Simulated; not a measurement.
Relaxed candidate structures of Sn:

A. I4/mmm (No. 139), tI2; a = b = 3.9828 Å, c = 3.3615 Å, α = β = γ = 90.00°; Sn 2a (0.000, 0.000, 0.000)

B. Pm-3m (No. 221), cP1; a = b = c = 3.039 Å, α = β = γ = 90.00°; Sn 1b (0.500, 0.500, 0.500)

C. P6₃/mmc (No. 194), hP4; a = 5.0202 Å, b = 5.0202 Å, c = 5.9997 Å, α = 90.00°, β = 90.00°, γ = 120.00°; Sn 2b (0.000, 0.000, 0.250); Sn 2c (0.333, 0.667, 0.250)

D. P6/mmm (No. 191), hP1; a = b = 3.2152 Å, c = 3.0314 Å, α = β = 90.00°, γ = 120.00°; Sn 1a (0.000, 0.000, 0.000)

### Question
Rank these by energy per atom (lowest first), as r2SCAN+rVV10 (plane waves to 500 eV, PAW, scalar-relativistic) gives it.

### Answer
D (reference, the lowest among the structures calculated here), B (+0.02 eV/atom), A (+0.09 eV/atom), C (+0.29 eV/atom)

Each run could gain symmetry but not lose that of its start, so entries can be saddle points. Known forms of Sn include space group No. 141, 227. That form is not among the structures calculated here. All of these are generated cells (placed on structure types, drawn at random, substituted or restacked) that were not matched to a known phase here. Static energies at zero pressure. No spin polarisation in the result.
